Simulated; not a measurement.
KNbO3:
```
KNbO3
1.0
    3.95354     0.00000     0.00000
    0.00000     3.95354     0.00000
    0.00000     0.00000     3.95354
K Nb O
1 1 3
Direct
  0.00000   0.00000   0.00000
  0.50000   0.50000   0.50000
  0.00000   0.50000   0.50000
  0.50000   0.50000   0.00000
  0.50000   0.00000   0.50000
```

Cartesian axes are those of the cell as given.

Q: Give the high-frequency dielectric tensor and the Born effective charge tensors of the independent atoms from DFPT, LDA in a plane-wave PAW code.

A: 
ε∞:
```
6.35  0.00  0.00
0.00  6.35  0.00
0.00  0.00  6.35
```
Z* of atom 1 (K), rows: field, columns: displacement, in e:
```
1.14  0.00  0.00
0.00  1.14  0.00
0.00  0.00  1.14
```
Z* of atom 2 (Nb), rows: field, columns: displacement, in e:
```
9.52  0.00  0.00
0.00  9.52  0.00
0.00  0.00  9.52
```
Z* of atom 3 (O), rows: field, columns: displacement, in e:
```
-7.17   0.00   0.00
 0.00  -1.75   0.00
 0.00   0.00  -1.75
```

Space group Pm-3m (cubic perovskite). This is a known high-temperature phase of the composition, computed here at zero pressure and temperature. Symmetry was held in the LDA relaxation. At this level the phase is dynamically unstable (imaginary phonons). No spin polarisation was allowed. Spin–orbit coupling is left out wherever it is not named.

Potentials: the later of the program's two PAW sets.
